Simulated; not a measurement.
Relaxed SrZrO$_{3}$ (cubic perovskite):

```yaml
crystal:
  lattice:
    - [8.19150, 0.00000, 0.00000]
    - [4.09575, 4.09575, 0.00000]
    - [4.09575, 0.00000, 4.09575]
  atoms:
    - { symbol: Sr, position: [0.75000, 0.50000, 0.50000] }
    - { symbol: Sr, position: [0.25000, 0.50000, 0.50000] }
    - { symbol: Zr, position: [0.00000, 0.00000, 0.00000] }
    - { symbol: Zr, position: [0.50000, 0.00000, 0.00000] }
    - { symbol: O, position: [0.75000, 0.50000, 0.00000] }
    - { symbol: O, position: [0.25000, 0.50000, 0.00000] }
    - { symbol: O, position: [0.25000, 0.00000, 0.00000] }
    - { symbol: O, position: [0.75000, 0.00000, 0.00000] }
    - { symbol: O, position: [0.75000, 0.00000, 0.50000] }
    - { symbol: O, position: [0.25000, 0.00000, 0.50000] }
```

The atoms are displaced by Q × the pattern below (from a DFPT mode at R = (0.5, 0.5, 0.5), largest move 1; Q in Å), at fixed cell. It is one choice among 3 degenerate patterns. (q is in reciprocal vectors of the primitive cell; the cell shown is doubled to hold the pattern.)

```json
[
 {"atom": "Sr1", "x": "0.134", "y": "0.000", "z": "0.000"},
 {"atom": "Sr2", "x": "-0.134", "y": "0.000", "z": "0.000"},
 {"atom": "O5", "x": "0.000", "y": "0.000", "z": "1.000"},
 {"atom": "O6", "x": "0.000", "y": "0.000", "z": "-1.000"},
 {"atom": "O9", "x": "0.000", "y": "1.000", "z": "0.000"},
 {"atom": "O10", "x": "0.000", "y": "-1.000", "z": "0.000"}
]
```

Atoms not listed stay in place.

The numbers are results of LDA (plane waves to 420 eV, PAW, scalar-relativistic), not measurements. k mesh 8×8×8 (Γ-centred), Fermi-Dirac smearing 0.05 eV. SrZrO3 is run without spin polarisation. SrZrO3 was relaxed with its symmetry unable to fall. This is a high-temperature form of SrZrO3.

```json
[
 {"Q (Å)": "-0.280", "−dE/dQ from forces (eV/Å)": "9.879"},
 {"Q (Å)": "-0.233", "−dE/dQ from forces (eV/Å)": "7.907"},
 {"Q (Å)": "-0.187", "−dE/dQ from forces (eV/Å)": "6.111"},
 {"Q (Å)": "-0.140", "−dE/dQ from forces (eV/Å)": "4.456"},
 {"Q (Å)": "-0.093", "−dE/dQ from forces (eV/Å)": "2.910"},
 {"Q (Å)": "-0.047", "−dE/dQ from forces (eV/Å)": "1.437"},
 {"Q (Å)": "0.000", "−dE/dQ from forces (eV/Å)": "0.000"},
 {"Q (Å)": "0.047", "−dE/dQ from forces (eV/Å)": "-1.437"},
 {"Q (Å)": "0.093", "−dE/dQ from forces (eV/Å)": "-2.910"},
 {"Q (Å)": "0.140", "−dE/dQ from forces (eV/Å)": "-4.456"},
 {"Q (Å)": "0.187", "−dE/dQ from forces (eV/Å)": "-6.111"},
 {"Q (Å)": "0.233", "−dE/dQ from forces (eV/Å)": "-7.907"},
 {"Q (Å)": "0.280", "−dE/dQ from forces (eV/Å)": "-9.879"}
]
```

**Question.** What harmonic wavenumber does the curvature at Q = 0 give?

**Answer.** 352 cm⁻¹. E″ = 30.66 eV/Å², M = Σ mᵢ|uᵢ|² = 67.1 u, ν̃ = 521.5·√(|E″|/M).

(A displaced cell: forces are minus the slopes of the energy, force constants its curvatures, and phonons follow from these.)
